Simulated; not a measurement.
Input file for the program:

Input:
```yaml
crystal:
  lattice:
    - [5.323403416, 0.0, 0.0]
    - [-2.661701708, 4.6102025929, 0.0]
    - [0.0, 0.0, 5.2109546719]
  atoms:
    - { symbol: Ag, position: [0.0, 0.0, 0.2530893471] }
    - { symbol: Ag, position: [0.0, 0.0, 0.7469106529] }
    - { symbol: Ag, position: [0.3333333333, 0.6666666667, 0.5] }
    - { symbol: Ag, position: [0.6666666667, 0.3333333333, 0.5] }
    - { symbol: Ag, position: [0.0, 0.5, 0.0] }
    - { symbol: Ag, position: [0.5, 0.0, 0.0] }
    - { symbol: Ag, position: [0.5, 0.5, 0.0] }
kpoints:
  mp_grid: { grid: [9, 9, 8] }
hamiltonian:
  xc: r2scan
  pseudopotentials: { paw: { folder: ./paw }, kind: paw }
scf:
  occupations: { method: gaussian, width: 0.1 }
relax:
  f_tol: 0.002
  max_steps: 60
  cell: { stress_tol: 0.015 }
output: { eigenvalues: true }
```

Output (shortened):

```
Pseudopotential: Ag, paw, valence charge 19
Functional definition: r2SCAN
Crystal: 7 atoms, lattice volume = 127.887 Å³
Basis set: ecut = 500 eV, 3283 PW (Γ), exchange–correlation on 160×160×160 points (64 copies of the dense FFT grid, shifted against one another)
Bands: 80, of which v1, the nominal top of the filled ones, is band 67 counted from 1 (66 counted from 0)
Symmetry: 24 space group operations
Space group: P6/mmm (ITA 191), of the structure as read, at distance tolerance 5.0e-5 Å
k-points: 60 of 648
iter 1 solved again at ethr=2.57e-3 eV; its pass at ethr=3.10e-3 eV (dr2=3.42e0 eV) is discarded
SCF iter   1: F=—  HF=-53227.888372 eV  |F-HF|=—  |Δ(HF+E_count)|=         —  Δρ=5.04e-2  dr2=3.43e0  dr2_τ=7.18e-2  ethr=2.57e-3  ⟨swp⟩=2.0  Hψ=20108  notcnv=0
preconditioner: auto → Kerker (q_TF=auto, 2.746 Å⁻¹)
SCF iter   2: F=—  HF=-53227.032465 eV  |F-HF|=—  |Δ(HF+E_count)|=   8.56e-1  Δρ=1.71e-2  dr2=4.24e-1  dr2_τ=3.43e-2  ethr=2.57e-3  ⟨swp⟩=2.1  Hψ=7789  notcnv=0
SCF iter   3: F=—  HF=-53227.057370 eV  |F-HF|=—  |Δ(HF+E_count)|=   2.49e-2  Δρ=7.54e-3  dr2=7.04e-2  dr2_τ=2.98e-3  ethr=3.19e-4  ⟨swp⟩=3.0  Hψ=8118  notcnv=0  defer=414
SCF iter   4: F=—  HF=-53227.083597 eV  |F-HF|=—  |Δ(HF+E_count)|=   2.62e-2  Δρ=2.21e-3  dr2=4.15e-3  dr2_τ=2.26e-4  ethr=5.29e-5  ⟨swp⟩=2.0  Hψ=6719  notcnv=0  defer=414
SCF iter   5: F=—  HF=-53227.085623 eV  |F-HF|=—  |Δ(HF+E_count)|=   2.03e-3  Δρ=4.34e-4  dr2=3.17e-4  dr2_τ=1.09e-5  ethr=3.12e-6  ⟨swp⟩=2.0  Hψ=6685  notcnv=0  defer=414
SCF iter   6: F=—  HF=-53227.085744 eV  |F-HF|=—  |Δ(HF+E_count)|=   1.21e-4  Δρ=1.39e-4  dr2=5.23e-5  dr2_τ=1.86e-6  ethr=2.38e-7  ⟨swp⟩=2.0  Hψ=7951  notcnv=0  defer=414
SCF iter   7: F=—  HF=-53227.085729 eV  |F-HF|=—  |Δ(HF+E_count)|=   1.52e-5  Δρ=7.22e-5  dr2=1.09e-5  dr2_τ=3.29e-7  ethr=3.93e-8  ⟨swp⟩=2.0  Hψ=6648  notcnv=0  defer=414
SCF iter   8: F=—  HF=-53227.085729 eV  |F-HF|=—  |Δ(HF+E_count)|=   1.77e-7  Δρ=1.71e-5  dr2=4.21e-7  dr2_τ=2.57e-8  ethr=8.21e-9  ⟨swp⟩=2.0  Hψ=7195  notcnv=0  defer=414
SCF iter   9: F=-53227.085729 eV  HF=-53227.085729 eV  |F-HF|=4.99e-9  |Δ(HF+E_count)|=   6.28e-7  Δρ=6.25e-6  dr2=4.94e-8  dr2_τ=2.46e-9  ethr=7.52e-11  ⟨swp⟩=9.2  Hψ=22237  notcnv=0
SCF 1 converged in 9 iterations: F = -53227.085729 eV  dr2 = 4.94e-8
relax step   1: F+E_penalty+E_count = -53227.08572933 eV  Δ(F+E_penalty+E_count) = +0.000e0 eV  max|allowed force component| = 3.371e-3 eV/Å  Δτ_max = 0.0000 Å  P = +0.045 GPa  Ω = 127.887 Å³  (9 SCF iters, dr2 threshold 1.00e-7 eV, accepted)
Crystal: 7 atoms, lattice volume = 128.005 Å³
iter 1 solved again at ethr=2.83e-8 eV; its pass at ethr=3.10e-3 eV (dr2=3.76e-5 eV) is discarded
SCF iter   1: F=—  HF=-53227.084583 eV  |F-HF|=—  |Δ(HF+E_count)|=         —  Δρ=1.89e-4  dr2=4.21e-5  dr2_τ=1.00e-3  ethr=2.83e-8  ⟨swp⟩=2.9  Hψ=18767  notcnv=0
preconditioner: auto → Kerker (q_TF=auto, 2.746 Å⁻¹)
SCF iter   2: F=—  HF=-53227.085976 eV  |F-HF|=—  |Δ(HF+E_count)|=   1.39e-3  Δρ=7.88e-5  dr2=4.88e-6  dr2_τ=7.19e-7  ethr=2.83e-8  ⟨swp⟩=2.4  Hψ=8824  notcnv=0
SCF iter   3: F=—  HF=-53227.085978 eV  |F-HF|=—  |Δ(HF+E_count)|=   1.26e-6  Δρ=4.92e-5  dr2=2.28e-6  dr2_τ=1.14e-7  ethr=3.67e-9  ⟨swp⟩=2.7  Hψ=8080  notcnv=0
SCF iter   4: F=—  HF=-53227.085979 eV  |F-HF|=—  |Δ(HF+E_count)|=   1.26e-6  Δρ=9.67e-6  dr2=2.40e-7  dr2_τ=1.26e-8  ethr=1.72e-9  ⟨swp⟩=2.0  Hψ=7081  notcnv=0
SCF iter   5: F=-53227.085979 eV  HF=-53227.085979 eV  |F-HF|=3.93e-8  |Δ(HF+E_count)|=   5.94e-8  Δρ=5.26e-6  dr2=8.33e-8  dr2_τ=1.37e-9  ethr=8.07e-11  ⟨swp⟩=4.7  Hψ=15921  notcnv=0
SCF 2 converged in 5 iterations: F = -53227.085979 eV  dr2 = 8.33e-8
relax step   2: F+E_penalty+E_count = -53227.08597895 eV  Δ(F+E_penalty+E_count) = -2.496e-4 eV  max|allowed force component| = 7.978e-3 eV/Å  Δτ_max = 0.0001 Å  P = -0.040 GPa  Ω = 128.005 Å³  energy of the carried Pulay correction = -6.809e-5 eV  (5 SCF …
Crystal: 7 atoms, lattice volume = 127.924 Å³
iter 1 solved again at ethr=8.23e-9 eV; its pass at ethr=3.10e-3 eV (dr2=1.09e-5 eV) is discarded
SCF iter   1: F=—  HF=-53227.085888 eV  |F-HF|=—  |Δ(HF+E_count)|=         —  Δρ=1.04e-4  dr2=1.62e-5  dr2_τ=1.28e-4  ethr=8.23e-9  ⟨swp⟩=2.0  Hψ=17536  notcnv=0
preconditioner: auto → Kerker (q_TF=auto, 2.746 Å⁻¹)
SCF iter   2: F=—  HF=-53227.086034 eV  |F-HF|=—  |Δ(HF+E_count)|=   1.46e-4  Δρ=3.73e-5  dr2=8.86e-7  dr2_τ=3.07e-7  ethr=8.23e-9  ⟨swp⟩=2.0  Hψ=8762  notcnv=0
SCF iter   3: F=—  HF=-53227.086034 eV  |F-HF|=—  |Δ(HF+E_count)|=   2.85e-7  Δρ=1.77e-5  dr2=2.10e-7  dr2_τ=1.79e-8  ethr=6.66e-10  ⟨swp⟩=3.0  Hψ=9557  notcnv=0
SCF iter   4: F=—  HF=-53227.086034 eV  |F-HF|=—  |Δ(HF+E_count)|=   1.59e-7  Δρ=4.62e-6  dr2=4.48e-8  dr2_τ=1.47e-9  ethr=1.58e-10  ⟨swp⟩=2.0  Hψ=8732  notcnv=0
SCF iter   5: F=—  HF=-53227.086034 eV  |F-HF|=—  |Δ(HF+E_count)|=   4.98e-9  Δρ=2.73e-6  dr2=1.42e-8  dr2_τ=3.12e-10  ethr=3.37e-11  ⟨swp⟩=2.2  Hψ=6991  notcnv=0
SCF iter   6: F=-53227.086034 eV  HF=-53227.086034 eV  |F-HF|=2.12e-9  |Δ(HF+E_count)|=   1.76e-9  Δρ=1.32e-6  dr2=3.22e-9  dr2_τ=7.89e-11  ethr=6.55e-12  ⟨swp⟩=3.5  Hψ=13080  notcnv=0
SCF 3 converged in 6 iterations: F = -53227.086034 eV  dr2 = 3.22e-9
relax step   3: F+E_penalty+E_count = -53227.08603430 eV  Δ(F+E_penalty+E_count) = -5.535e-5 eV  max|allowed force component| = 4.479e-3 eV/Å  Δτ_max = 0.0005 Å  P = +0.021 GPa  Ω = 127.924 Å³  energy of the carried Pulay correction = -2.136e-5 eV  (6 SCF …
Crystal: 7 atoms, lattice volume = 127.954 Å³
iter 1 solved again at ethr=9.54e-10 eV; its pass at ethr=3.10e-3 eV (dr2=1.27e-6 eV) is discarded
SCF iter   1: F=—  HF=-53227.086003 eV  |F-HF|=—  |Δ(HF+E_count)|=         —  Δρ=3.66e-5  dr2=1.95e-6  dr2_τ=1.47e-5  ethr=9.54e-10  ⟨swp⟩=2.0  Hψ=17536  notcnv=0
preconditioner: auto → Kerker (q_TF=auto, 2.746 Å⁻¹)
SCF iter   2: F=—  HF=-53227.086020 eV  |F-HF|=—  |Δ(HF+E_count)|=   1.71e-5  Δρ=1.35e-5  dr2=1.14e-7  dr2_τ=3.87e-8  ethr=9.54e-10  ⟨swp⟩=2.0  Hψ=8726  notcnv=0
SCF iter   3: F=—  HF=-53227.086020 eV  |F-HF|=—  |Δ(HF+E_count)|=   2.97e-8  Δρ=6.44e-6  dr2=2.41e-8  dr2_τ=2.43e-9  ethr=8.59e-11  ⟨swp⟩=3.0  Hψ=9605  notcnv=0
SCF iter   4: F=—  HF=-53227.086020 eV  |F-HF|=—  |Δ(HF+E_count)|=   1.80e-8  Δρ=1.48e-6  dr2=3.37e-9  dr2_τ=1.76e-10  ethr=1.81e-11  ⟨swp⟩=2.0  Hψ=8775  notcnv=0
SCF iter   5: F=-53227.086020 eV  HF=-53227.086020 eV  |F-HF|=4.29e-10  |Δ(HF+E_count)|=  7.06e-10  Δρ=7.12e-7  dr2=7.68e-10  dr2_τ=1.72e-11  ethr=1.51e-12  ⟨swp⟩=3.4  Hψ=12882  notcnv=0
SCF 4 converged in 5 iterations: F = -53227.086020 eV  dr2 = 7.68e-10
relax step   4: F+E_penalty+E_count = -53227.08602039 eV  Δ(F+E_penalty+E_count) = +1.392e-5 eV  max|allowed force component| = 1.068e-4 eV/Å  Δτ_max = 0.0002 Å  P = -0.001 GPa  Ω = 127.954 Å³  energy of the carried Pulay correction = -3.829e-5 eV  (5 SCF …
Crystal: 7 atoms, lattice volume = 127.954 Å³
iter 1 solved again at ethr=6.36e-9 eV; its pass at ethr=3.10e-3 eV (dr2=8.45e-6 eV) is discarded
SCF iter   1: F=—  HF=-53227.086069 eV  |F-HF|=—  |Δ(HF+E_count)|=         —  Δρ=5.00e-6  dr2=4.99e-9  dr2_τ=6.45e-8  ethr=6.36e-9  ⟨swp⟩=3.5  Hψ=27410  notcnv=0
preconditioner: auto → Kerker (q_TF=auto, 2.746 Å⁻¹)
SCF iter   2: F=—  HF=-53227.086069 eV  |F-HF|=—  |Δ(HF+E_count)|=   1.45e-7  Δρ=2.63e-6  dr2=1.30e-9  dr2_τ=1.19e-9  ethr=3.75e-12  ⟨swp⟩=2.0  Hψ=8795  notcnv=0
SCF iter   3: F=—  HF=-53227.086069 eV  |F-HF|=—  |Δ(HF+E_count)|=   2.95e-9  Δρ=3.70e-7  dr2=1.12e-10  dr2_τ=2.23e-11  ethr=1.00e-12  ⟨swp⟩=2.0  Hψ=7102  notcnv=0
SCF iter   4: F=—  HF=-53227.086069 eV  |F-HF|=—  |Δ(HF+E_count)|=  8.00e-11  Δρ=1.08e-7  dr2=1.53e-11  dr2_τ=1.33e-12  ethr=1.00e-12  ⟨swp⟩=1.0  Hψ=4800  notcnv=0
SCF iter   5: F=-53227.086069 eV  HF=-53227.086069 eV  |F-HF|=1.46e-11  |Δ(HF+E_count)|=  1.46e-11  Δρ=4.91e-8  dr2=2.33e-12  dr2_τ=4.68e-13  ethr=1.00e-12  ⟨swp⟩=5.8  Hψ=19751  notcnv=0
SCF 5 converged in 5 iterations: F = -53227.086069 eV  dr2 = 2.33e-12
relax step   5: F+E_penalty+E_count = -53227.08606933 eV  Δ(F+E_penalty+E_count) = -4.894e-5 eV  max|allowed force component| = 1.116e-4 eV/Å  Δτ_max = 0.0000 Å  P = -0.001 GPa  Ω = 127.954 Å³  stress off target by 1.74e-3 GPa  SCF on the basis re-selected at …
basis re-selected at this cell: Δ(F+E_penalty+E_count) = -4.894e-5 eV, ΔP = +0.000 GPa vs the last step
the relaxation is at rest under the 24 symmetry operations that the run kept from its start: a minimum is not shown …
SCF converged after 5 iterations
Stability not checked: this state was not tested for a lower state beside it, because too few of the mixer's solves of this state at the end of the SCF gave a …
Free energy (F): -53227.086069 eV
Harris-Foulkes:  -53227.086069 eV  (|F-HF|=1.46e-11)
Internal energy: -53227.077537 eV  (E = F + TS)
E sigma→0 (E₀):  -53227.081803 eV
Entropy (-TS):   -0.008532 eV (-1.219 meV/atom)
Fermi energy:    15.871130 eV
--- Per-component energies (eV) ---
  E_band       = -1974.461076
  E_kinetic    = 3283.188311
  E_local      = -15783.899930  (includes V_loc(G=0)·N_el)
  E_nonlocal   = 231.567305
  E_hartree    = 7692.422326
  E_xc         = -1056.330352
  E_vxc        = -1555.558244  (∫ρ·V_xc dr)
  E_paw        = -27845.106088  (= ΣΔE_a)
  E_vpaw       = -3648.212742  (= ΣTr[D̂ρ^β])
  E_aug_tail   = 0.001078  (compensation charges beyond the density's cutoff)
  E_vtau       = 113.608348  (kinetic-family band-sum trace: ∫τ·v_τ [+ j·A + Jᵃ·Aᵃ] dr)
  E_ewald      = -19745.355044
  E_core_change = -3.565141  (= ΣΔE_core)
  E_smearing   = -0.008532  (= −TS)
  E_closure    = 0.000000  (closes the sum)
  Σ components = -53227.086069   (vs F -53227.086069, Δ=0.00e0)
  [band-id]    e_kinetic+e_local+e_nonlocal+2·e_hartree+e_vxc+e_vpaw+e_augmentation_tail+e_vtau = -1974.461224   (vs E_band -1974.461076, Δ=-1.48e-4)
--- Forces (eV/Å), atoms counted from 1 ---
  atom   1  Ag     0.00000000     0.00000000     0.00011158
  atom   2  Ag     0.00000000     0.00000000    -0.00011158
  atom   3  Ag     0.00000000     0.00000000     0.00000000
  atom   4  Ag     0.00000000     0.00000000     0.00000000
  atom   5  Ag     0.00000000     0.00000000     0.00000000
  atom   6  Ag     0.00000000     0.00000000     0.00000000
  atom   7  Ag     0.00000000     0.00000000     0.00000000
  max |Σ_I F_I| component: 2.31e-18 eV/Å
--- Stress (GPa, compression-positive) ---
       -0.001736       0.000000       0.000000
        0.000000      -0.001736       0.000000
        0.000000       0.000000       0.001019
  P = ⅓ Tr σ = -0.0008 GPa (-0.008 kbar)
--- Band table (eV; the first three rows and the last of 60) ---
  k-point 0: bands = ["-78.9536", "-78.9249", "-78.9249", "-78.7875", "-78.7608", "-78.5701", "-78.5668", "-41.7633", "-41.6273", "-41.6273", "-41.5954", "-41.5196", "-41.4817", "-41.4817", "-41.4665", "-41.4600", "-41.4600", "-41.3573", "-41.3573", …
  k-point 1: bands = ["-78.9536", "-78.9249", "-78.9249", "-78.7865", "-78.7618", "-78.5701", "-78.5668", "-41.7635", "-41.6272", "-41.6272", "-41.5847", "-41.5186", "-41.4819", "-41.4819", "-41.4665", "-41.4599", "-41.4599", "-41.3570", "-41.3570", …
  k-point 2: bands = ["-78.9536", "-78.9249", "-78.9249", "-78.7837", "-78.7646", "-78.5701", "-78.5668", "-41.7641", "-41.6271", "-41.6271", "-41.5547", "-41.5160", "-41.4824", "-41.4824", "-41.4665", "-41.4597", "-41.4597", "-41.3562", "-41.3562", …
  k-point 59: bands = ["-78.9392", "-78.9392", "-78.9249", "-78.7764", "-78.7720", "-78.5685", "-78.5685", "-41.6471", "-41.6471", "-41.5790", "-41.5117", "-41.5117", "-41.5053", "-41.5008", "-41.5008", "-41.4845", "-41.4680", "-41.4273", "-41.3518", …
--- Relaxed structure (4 steps of the walk, 4 accepted, 1 SCFs on fresh bases) ---
  F+E_penalty+E_count = -53227.08606933 eV   max|allowed force component| = 1.116e-4 eV/Å   (the final SCF, on the basis selected at the relaxed cell)
  cell:  # Å, volume = 127.9536 Å³
    - [5.329988060370207, 0.0, 0.0]
    - [-2.6649940301851034, 4.615905062148345, 0.0]
    - [0.0, 0.0, 5.200789371748387]
  atoms:
    - { symbol: Ag, position: [0.0, 0.0, 0.2529997710171956] }
    - { symbol: Ag, position: [0.0, 0.0, 0.7470002289828045] }
    - { symbol: Ag, position: [0.3333333333333333, 0.6666666666666667, 0.5] }
    - { symbol: Ag, position: [0.6666666666666667, 0.33333333333333337, 0.5] }
    - { symbol: Ag, position: [-4.3647683465909745e-41, 0.5, 0.0] }
    - { symbol: Ag, position: [0.5, 0.0, 0.0] }
    - { symbol: Ag, position: [0.5, 0.5, 0.0] }
```

Cost: very roughly 8 core-minutes on shared cores.

The start of the workflow was typed in or built on a structure type; neither database checked (COD, Materials Project) lists it. It is not the phase usual at ambient conditions (space group No. 225). Symmetry was held in the r²SCAN relaxation; its stability against distortions is not shown here. No spin polarisation was allowed. Scalar-relativistic: spin–orbit coupling is off unless named, which matters more the heavier the elements.

Potentials: the earlier of the program's two PAW sets. The files were generated under PBE; for other functionals the program regenerates the frozen cores, and for LDA and PBEsol the local potential too.

The program is a plane-wave DFT code.
